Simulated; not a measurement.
Sc:
```
Sc
1.0
    3.28914     0.00000     0.00000
   -1.64457     2.84848     0.00000
    0.00000     0.00000     5.33520
Sc
2
Direct
  0.33333   0.66667   0.25000
  0.66667   0.33333   0.75000
```
The run is spin-polarised; directions of the spins, atom by atom: ↑ ↑.

Relaxed with r²SCAN. Special points in fractions of this cell's reciprocal vectors: Γ (0.000, 0.000, 0.000); M (0.500, 0.000, 0.000); K (0.333, 0.333, 0.000); A (0.000, 0.000, 0.500); L (0.500, 0.000, 0.500); H (0.333, 0.333, 0.500).

Task: List the band energies nearest the Fermi level at these points for plane-wave PAW r²SCAN.

Result: In eV from the Fermi level; about four levels below and three above (degenerate sets whole), none deeper than 8.9 eV; points with the same levels are listed once.

```tsv
k	below	above
Γ ↑	-5.98 -2.38 -0.29	1.39 1.40 1.40
M ↑	-2.36 -1.32 -1.01 -0.97	0.83 1.37 1.55
K ↑	-1.42 -1.42 -0.74 -0.65	0.68 0.68 1.93
A ↑	-4.46 -4.46	0.43 0.43 1.37 1.37 1.37 1.37
L ↑	-1.88 -1.88 -0.65 -0.65	0.91 0.91 2.35 2.35
H ↑	-0.57 -0.57 -0.57 -0.57 -0.49 -0.49	2.25 2.25 3.48 3.48
Γ ↓	-5.16 -1.27	0.28 1.91 1.91
M ↓	-1.24 -1.09 -0.73	0.29 1.38 1.64
K ↓	-0.84 -0.49 -0.05 -0.05	1.18 1.18 2.05
A ↓	-3.64 -3.64	1.18 1.18 1.87 1.87 1.87 1.87
L ↓	-1.48 -1.48	0.54 0.54 1.42 1.42
H ↓	-0.57 -0.57	0.13 0.13 0.91 0.91
```

Space group P6_3/mmc (hcp (Mg type)). The cell was relaxed with r²SCAN under the symmetry of its start. Magnetic state: ferromagnetic, chosen from 5 collinear starts compared on coarse meshes (ties went to the first, and starts can fall back to one state), not a proven ground state. Real scandium is a paramagnet without magnetic order: the ferromagnetism and the spin splitting of these bands come from r²SCAN, which tends to over-magnetise metals. Other orbital occupations within this spin state were not tried.

Potentials: the earlier of the program's two PAW sets.
